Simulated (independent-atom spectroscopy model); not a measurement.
## CaBi₄O₉: electron backscattering and penetration

Material: CaBi₄O₉, density 8.24 g/cm³ (from a DFT-relaxed cell). Monte Carlo simulation with 6000 electron tracks, free-atom Dirac elastic cross sections and the Joy-Luo stopping power; no straggling, secondaries or channelling.

Beam tilt 0° from the normal.

| beam (keV) | backscatter coefficient | mean exit energy / beam energy | depth holding 99 % of tracks (nm) | median deposition depth (nm) | radius holding 90 % of exits (nm) |
| --- | --- | --- | --- | --- | --- |
| 15 | 0.43 | 0.75 | 760 | 220 | 380 |
| 30 | 0.44 | 0.76 | 2200 | 650 | 1100 |
| 50 | 0.44 | 0.76 | 5100 | 1500 | 2600 |

Run: 2.7 s of CPU time on 1 thread of Intel(R) Xeon(R) Processor @ 2.60GHz (shared host), peak memory 0.87 GiB.
